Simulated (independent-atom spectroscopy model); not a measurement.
X-ray reflectivity of TaN / Si

Simulated: specular X-ray reflectivity by Parratt recursion with Névot-Croce roughness and Henke factors; no beam divergence or background; θ is the grazing angle of incidence, not 2θ. Photon energy 8047.8 eV; layers from the top.

```
layer  density (g/cm³)  thickness (nm)  roughness of its top (nm)
  TaN            13.17            4.66                       0.66
   Si             2.33       substrate                        0.3
```

```
θ (°)  log₁₀ R
  0.1    -0.02
 0.15    -0.03
  0.2    -0.04
 0.25    -0.12
  0.3    -0.21
 0.35    -0.30
  0.4    -0.40
 0.45    -0.52
  0.5    -0.65
 0.55    -0.80
  0.6    -0.96
 0.65    -1.14
  0.7    -1.34
 0.75    -1.56
  0.8    -1.81
 0.85    -2.10
  0.9    -2.44
 0.95    -2.89
    1    -3.57
 1.05    -5.30
  1.1    -3.95
 1.15    -3.44
  1.2    -3.21
 1.25    -3.10
  1.3    -3.05
 1.35    -3.04
  1.4    -3.07
 1.45    -3.13
  1.5    -3.21
 1.55    -3.31
  1.6    -3.44
 1.65    -3.59
  1.7    -3.76
 1.75    -3.95
  1.8    -4.17
 1.85    -4.37
  1.9    -4.54
 1.95    -4.62
    2    -4.61
 2.05    -4.56
  2.1    -4.52
 2.15    -4.48
  2.2    -4.47
 2.25    -4.48
  2.3    -4.50
 2.35    -4.54
  2.4    -4.60
 2.45    -4.67
  2.5    -4.75
 2.55    -4.83
  2.6    -4.92
 2.65    -5.02
  2.7    -5.10
 2.75    -5.18
  2.8    -5.25
 2.85    -5.30
  2.9    -5.35
 2.95    -5.39
    3    -5.43
 3.05    -5.46
```

The reflectivity stays below one half from 0.4° on. Away from its ends the grid shows 2 minima deeper than 0.02 in log₁₀ R, and log₁₀ R is -5.5 at 3.05°.
